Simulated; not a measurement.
Relaxed TiC (rock salt):

```
CELL_PARAMETERS angstrom
      0.00000     4.33294     4.33294
      2.16647     0.00000     2.16647
      2.16647     2.16647     0.00000
ATOMIC_POSITIONS crystal
  Ti 0.00000 0.00000 0.00000
  Ti 0.50000 0.00000 0.00000
  C  0.25000 0.50000 0.50000
  C  0.75000 0.50000 0.50000
```

A phonon eigenvector at L = (0.5, 0.0, 0.0) is frozen into this cell: atom i moves by Q times the vector below, so Q is the largest atomic displacement, in Å. The cell is held. (q is in reciprocal vectors of the primitive cell; the cell shown is doubled to hold the pattern.)

```json
[
 {"atom": "Ti1", "x": "-0.577", "y": "0.577", "z": "0.577"},
 {"atom": "Ti2", "x": "0.577", "y": "-0.577", "z": "-0.577"}
]
```

Atoms not listed stay in place.

The numbers are results of PBE (plane waves to 420 eV, PAW, scalar-relativistic), not measurements. k mesh 9×18×18 (Γ-centred), Fermi-Dirac smearing 0.05 eV. Energies are smeared free energies. With partly filled bands, energies and forces of such displacements shift with the k mesh and the smearing. The relaxation of TiC began in Pnma and ended in this group. TiC is run without spin polarisation. TiC was relaxed with its symmetry unable to fall. ΔE is measured from the undisplaced structure.

Task: Predict the ΔE (meV/cell) at Q (Å) = -0.280, -0.233, -0.047, 0.047, 0.140.

Result: 
```csv
Q (Å),ΔE (meV/cell)
-0.280,2627
-0.233,1857
-0.047,77
0.047,77
0.140,684
```

(A displaced cell: forces are minus the slopes of the energy, force constants its curvatures, and phonons follow from these.)
